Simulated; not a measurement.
Input:

Input:
```yaml
crystal:
  lattice:
    - [2.7292264544, 0.0, 0.0]
    - [0.0, 2.7292264544, 0.0]
    - [0.0, 0.0, 3.76305131]
  atoms:
    - { symbol: Fe, position: [0.0, 0.0, 0.0] }
    - { symbol: Pt, position: [0.5, 0.5, 0.5] }
kpoints:
  mp_grid: { grid: [15, 15, 11] }
  band_path:
    path:
      - [[0.0, 0.0, 0.0], [0.0, 0.5, 0.0], [0.5, 0.5, 0.0], [0.0, 0.0, 0.0], [0.0, 0.0, 0.5], [0.0, 0.5, 0.5], [0.5, 0.5, 0.5], [0.0, 0.0, 0.5]]  # Γ-X-M-Γ-Z-R-A-Z
      - [[0.0, 0.5, 0.0], [0.0, 0.5, 0.5]]  # X-R
      - [[0.5, 0.5, 0.0], [0.5, 0.5, 0.5]]  # M-A
    npoints: 12
basis: { xc_grid: 2 }
hamiltonian:
  xc: pbe
  pseudopotentials: { kind: paw }
magnetization: { spin_polarized: true }
scf:
  n_extra_bands: 10
  convergence: { dr2_threshold: 0.0000000001 }
  occupations: { method: gaussian, width: 0.1 }
checkpoint: { write: metal.run }
output:
  forces: true
  stress: true
  eigenvalues: true
  cutoff_correction: 700 eV
  dos:
    e_range: [-15.0, 12.0]
    de: 0.05
    nscf_kmesh: { grid: [23, 23, 17] }
    projected: { site_lists: { cell: [Fe, Pt] } }
```

Output (shortened):

```
Pseudopotential: Fe, paw, valence charge 16
Pseudopotential: Pt, paw, valence charge 18
Functional definition: PBE
Crystal: 2 atoms, lattice volume = 28.030 Å³
Basis set: ecut = 420 eV, 553 PW (Γ), exchange–correlation on 40×40×54 points (8 copies of the dense FFT grid, shifted against one another)
Bands: 27, of which v1, the nominal top of the filled ones, is band 17 counted from 1 (16 counted from 0)
Symmetry: 16 space group operations
Space group: P4/mmm (ITA 123), of the structure as read, at distance tolerance 3.0e-5 Å
k-points: 216 of 2475
SCF iter   1: F=—  HF=-17003.876231 eV  |F-HF|=—  |Δ(HF+E_count)|=         —  Δρ=6.02e-2 (↑3.74e-2 ↓6.02e-2)  dr2=2.11e0  dr2_m=2.15e-1  M=3.320 μB ∫|m|=3.387 μB  β_m=0.30  ethr=3.10e-3  ⟨swp⟩=4.9  Hψ=45422  notcnv=0  defer=151
Mixer restart at iter 1: flushing history
preconditioner: auto → none
SCF iter   2: F=—  HF=-17003.810102 eV  |F-HF|=—  |Δ(HF+E_count)|=   6.61e-2  Δρ=4.05e-2 (↑3.09e-2 ↓4.05e-2)  dr2=1.21e0  dr2_m=1.22e-1  M=3.310 μB ∫|m|=3.399 μB  β_m=0.65  ethr=3.10e-3  ⟨swp⟩=2.0  Hψ=17556  notcnv=0  defer=1730
SCF iter   3: F=—  HF=-17004.327944 eV  |F-HF|=—  |Δ(HF+E_count)|=   5.18e-1  Δρ=5.17e-2 (↑4.65e-2 ↓5.17e-2)  dr2=2.76e0  dr2_m=7.34e-3  M=3.392 μB ∫|m|=3.539 μB  β_m=0.44  ethr=3.10e-3  ⟨swp⟩=3.2  Hψ=22355  notcnv=0  defer=1793
SCF iter   4: F=—  HF=-17003.947606 eV  |F-HF|=—  |Δ(HF+E_count)|=   3.80e-1  Δρ=5.30e-3 (↑5.30e-3 ↓4.78e-3)  dr2=7.01e-3  dr2_m=2.77e-3  M=3.296 μB ∫|m|=3.455 μB  β_m=0.64  ethr=3.10e-3  ⟨swp⟩=2.3  Hψ=19810  notcnv=0  defer=1846
SCF iter   5: F=—  HF=-17003.962446 eV  |F-HF|=—  |Δ(HF+E_count)|=   1.48e-2  Δρ=2.03e-3 (↑2.03e-3 ↓8.56e-4)  dr2=1.08e-3  dr2_m=2.42e-4  M=3.288 μB ∫|m|=3.463 μB  β_m=0.81  ethr=2.06e-5  ⟨swp⟩=2.4  Hψ=23195  notcnv=0  defer=1785
SCF iter   6: F=—  HF=-17003.963224 eV  |F-HF|=—  |Δ(HF+E_count)|=   7.78e-4  Δρ=3.39e-4 (↑1.72e-4 ↓3.39e-4)  dr2=4.16e-5  dr2_m=1.06e-5  M=3.286 μB ∫|m|=3.465 μB  β_m=0.81  ethr=3.17e-6  ⟨swp⟩=2.1  Hψ=15283  notcnv=0  defer=1786
SCF iter   7: F=—  HF=-17003.963239 eV  |F-HF|=—  |Δ(HF+E_count)|=   1.57e-5  Δρ=2.32e-4 (↑2.32e-4 ↓1.47e-4)  dr2=2.45e-5  dr2_m=1.68e-6  M=3.286 μB ∫|m|=3.466 μB  β_m=0.76  ethr=1.22e-7  ⟨swp⟩=2.2  Hψ=17681  notcnv=0  defer=1786
SCF iter   8: F=—  HF=-17003.963237 eV  |F-HF|=—  |Δ(HF+E_count)|=   2.23e-6  Δρ=6.28e-5 (↑2.90e-5 ↓6.28e-5)  dr2=1.79e-6  dr2_m=3.97e-7  M=3.285 μB ∫|m|=3.466 μB  β_m=0.87  ethr=7.21e-8  ⟨swp⟩=2.2  Hψ=15602  notcnv=0  defer=1786
SCF iter  12: F=-17003.963238 eV  HF=-17003.963238 eV  |F-HF|=3.64e-12  |Δ(HF+E_count)|=  1.82e-11  Δρ=8.82e-8 (↑8.82e-8 ↓7.42e-8)  dr2=8.54e-12  dr2_m=2.00e-13  M=3.285 μB ∫|m|=3.466 μB  ethr=1.00e-12  ⟨swp⟩=7.1  Hψ=52092  notcnv=0
SCF 1 converged in 12 iterations: F = -17003.963238 eV  dr2 = 8.54e-12
NSCF: frozen V_eff on 111 k-points
NSCF: frozen V_eff on 702 k-points
SCF converged after 12 iterations
Magnetization: 3.2853 μB (18.6426 up, 15.3574 down)
Absolute magnetization: 3.4672 μB (∫|ρ↑−ρ↓|, with the PAW one-centre terms)
Spin contamination: 0.0914 ħ² per cell (⟨S²⟩ above its minimum at these occupations)
Per-site moments (μB) at R_I (Å): [(2.972894399669011, 1.111798640627148), (0.38141595650070975, 1.111798640627148)]
Free energy (F): -17003.963238 eV
Harris-Foulkes:  -17003.963238 eV  (|F-HF|=3.64e-12)
Internal energy: -17003.957254 eV  (E = F + TS)
E sigma→0 (E₀):  -17003.960246 eV
Entropy (-TS):   -0.005984 eV (-2.992 meV/atom)
Estimated correction to a cutoff of 700 eV: -0.006298 eV
Fermi energy:    20.164283 eV
--- Per-component energies (eV) ---
  E_band       = -379.723903
  E_kinetic    = 983.503970
  E_local      = -3687.662935  (includes V_loc(G=0)·N_el)
  E_nonlocal   = 422.019932
  E_hartree    = 1473.024089
  E_xc         = -378.771805
  E_vxc        = -453.412295  (∫ρ·V_xc dr)
  E_paw        = -10822.140774  (= ΣΔE_a)
  E_vpaw       = -590.221970  (= ΣTr[D̂ρ^β])
  E_aug_tail   = 0.001107  (compensation charges beyond the density's cutoff)
  E_ewald      = -4993.930838
  E_smearing   = -0.005984  (= −TS)
  E_closure    = 0.000000  (closes the sum)
  Σ components = -17003.963238   (vs F -17003.963238, Δ=0.00e0)
  [band-id]    e_kinetic+e_local+e_nonlocal+2·e_hartree+e_vxc+e_vpaw+e_augmentation_tail = -379.724012   (vs E_band -379.723903, Δ=-1.10e-4)
--- Forces (eV/Å), atoms counted from 1 ---
  atom   1  Fe     0.00000000     0.00000000     0.00000000
  atom   2  Pt     0.00000000     0.00000000     0.00000000
  max |Σ_I F_I| component: 0.0 eV/Å
--- Stress (GPa, compression-positive) ---
        0.000862       0.000000       0.000000
        0.000000       0.000862       0.000000
        0.000000       0.000000       0.000274
  P = ⅓ Tr σ = 0.0007 GPa (0.007 kbar)
--- Band table (eV; the first three rows and the last of 432) ---
  k-point 0 ↑: bands = ["-78.4541", "-68.6918", "-34.8979", "-34.6043", "-34.6043", "-32.6631", "-32.5677", "-32.5677", "10.6528", "13.8966", "14.0840", "16.7746", "16.7746", "17.2336", "18.0696", "18.2051", "19.6427", "19.7466", "19.7466", "22.2639", …
  k-point 1 ↑: bands = ["-78.4541", "-68.6918", "-34.8972", "-34.6041", "-34.6041", "-32.6646", "-32.5679", "-32.5679", "10.7537", "13.9397", "14.1128", "16.8154", "16.8154", "17.1894", "18.0856", "18.1561", "19.6234", "19.6523", "19.6523", "21.7495", …
  k-point 2 ↑: bands = ["-78.4541", "-68.6918", "-34.8952", "-34.6036", "-34.6036", "-32.6687", "-32.5684", "-32.5684", "11.0468", "14.0589", "14.1938", "16.9371", "16.9371", "17.0670", "18.0175", "18.1307", "19.3922", "19.3922", "19.5694", "20.5895", …
  k-point 215 ↓: bands = ["-78.1827", "-65.2601", "-32.5417", "-32.5411", "-32.3203", "-31.4289", "-31.4074", "-31.4069", "14.3619", "15.5529", "15.5870", "17.9802", "18.7617", "18.8466", "19.0402", "21.0003", "21.0554", "21.8929", "26.7368", "27.5597", …
```

Cost: roughly 100 core-seconds on shared cores.

The cell was relaxed with PBE under the symmetry of its start. The run started spin-polarised, from site moments left out of the input above. The final state is ferromagnetic, chosen from 5 collinear starts compared on coarse meshes (ties went to the first, and starts can fall back to one state), not a proven ground state. Textbook magnetic order: ferromagnetic. Spin–orbit coupling is left out wherever it is not named.

Potentials: the later of the program's two PAW sets.

The program is a plane-wave DFT code.
